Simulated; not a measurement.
TiNi3 (P6_3/mmc), relaxed with PBEsol (plane waves, PAW): a = b = 5.0343 Å, c = 4.1086 Å, α = β = 90.00°, γ = 120.00°.

* **ΔH_f (eV/atom)**: -0.50
* **B₀ by P(V) fit (GPa)**: 215

Problem. The same phase is relaxed and computed with r²SCAN in the same code. What are the cell and these values now?

Solution. a = b = 5.0547 Å, c = 4.1232 Å, α = β = 90.00°, γ = 120.00°.

- ΔH_f (eV/atom): -0.45
- B₀ by P(V) fit (GPa): 213

The cell is a hypothetical D0_19 (Ni3Sn-type) form of TiNi3, with Ni on 6h and Ti on 2c. Real TiNi3 has the D0_24 structure, which shares the space group P6_3/mmc but has a longer stacking sequence along c. Began spin-polarised and lost the moments: TiNi3, P6_3/mmc (Ni on 6h, Ti on 2c) with PBEsol; TiNi3, P6_3/mmc (Ni on 6h, Ti on 2c) with r²SCAN. All cells were relaxed under the symmetry of their starts (and spin orders); stability against distortions was not tested throughout.

Potentials: the earlier of the program's two PAW sets. The files were generated under PBE; for other functionals the program regenerates the frozen cores, and for LDA and PBEsol the local potential too.

The program is a plane-wave DFT code.

Formation energies count from the lowest solids of the elements computed at the same level, not from gases.
